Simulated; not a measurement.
SrHfN₂ in space group R-3m (No. 166; Sr on 3a, Hf on 3b, N on 6c) under volume change, DFT-r²SCAN with PAW potentials, shape and atoms relaxed at each volume.

```csv
V (Å³/atom),E − E(relaxed) (meV/atom),P (GPa),gap on the k-mesh (eV)
12.984,71.2,19.27,0.44
13.412,…,…,…
13.840,…,…,…
14.268,0.0,0.00,0.63
14.696,6.4,-4.65,0.68
15.125,24.2,-8.61,0.72
15.553,51.9,-12.00,0.76
```

### Question
Complete the blanks.

### Answer

- 13.840, E − E(relaxed) (meV/atom): 7.1
- 13.840, P (GPa): 5.44
- 13.840, gap on the k-mesh (eV): 0.58
- 13.412, E − E(relaxed) (meV/atom): 29.9
- 13.412, P (GPa): 11.81
- 13.412, gap on the k-mesh (eV): 0.51

### Question
What does a third-order Birch–Murnaghan fit give for V₀, B₀ and B′?

### Answer
V₀ = 14.27 Å³/atom, B₀ = 167 GPa, B′ = 4.2.

### Question
How does the gap respond to pressure near equilibrium?

### Answer
dE_g/d ln V ≈ 1.8 eV, so dE_g/dP = −(dE_g/d ln V)/B₀ ≈ -10 meV/GPa (for the gap sampled on this mesh).

The first step of the workflow began from a Materials Project structure, measured or hypothetical; the Crystallography Open Database copy checked does not list it. Its standing as an ambient phase is unchecked. The r²SCAN relaxation kept the symmetry of its start; its stability against distortions is not shown here. The run is not spin-polarised. Scalar-relativistic: spin–orbit coupling is off unless named, which matters more the heavier the elements.

Potentials: the later of the program's two PAW sets.
